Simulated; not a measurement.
**MgTe: two-dimensional strain map**

Level of theory: DFT LDA, scalar-relativistic, plane waves, PAW. Cutoff 420 eV, Γ-centred 8×8×8 k-points, Gaussian smearing of 0.05 eV. Spin–orbit coupling is left out, which matters for the heavy elements here. No spin polarisation. Energies are free energies at this smearing, counted from the undisturbed cell; pressure is positive in compression.

Reference structure (as given, not relaxed at this level; it stands at -1.6 GPa; this zinc-blende form isn't the usual structure):

```
Mg Te
1.0
     0.00000    3.23200    3.23200
     3.23200    0.00000    3.23200
     3.23200    3.23200    0.00000
Mg Te
1 1
Direct
  0.00000 0.00000 0.00000
  0.75000 0.75000 0.75000
```

The cell is strained by p along both x and y and by q along z, fractional coordinates fixed. Points are written (p, q).

Energy above the undisturbed cell in meV/atom (a dash: not computed):

```csv
p \ q,-0.080,-0.040,0.000,0.040,0.080
-0.080,183.7,109.7,60.7,34.9,30.8
-0.040,54.9,–,-0.5,–,–
0.000,3.2,–,0.0,–,54.2
0.080,68.7,–,134.3,–,235.3
```

Pressure in GPa:

| p \ q | -0.080 | -0.040 | 0.000 | 0.040 | 0.080 |
| --- | --- | --- | --- | --- | --- |
| -0.080 | 12.2 | 8.8 | 5.9 | 3.5 | 1.4 |
| -0.040 | 5.9 | – | 1.5 | – | – |
| 0.000 | 1.5 | – | -1.6 | – | -3.7 |
| 0.080 | -3.8 | – | -5.1 | – | -6.0 |

Gap on the k-mesh in eV:

```csv
p \ q,-0.080,-0.040,0.000,0.040,0.080
-0.080,2.28,2.28,2.27,2.25,2.17
-0.040,2.30,–,2.50,–,–
0.000,2.33,–,2.18,–,1.75
0.080,1.57,–,1.43,–,1.29
```

Run times: 13 of the runs behind this (LDA single point; inputs of 2 atoms) needed 1.9 to 6.2 s of wall time each (median 4.4 s), on one thread (processor not recorded). The program was a development build.
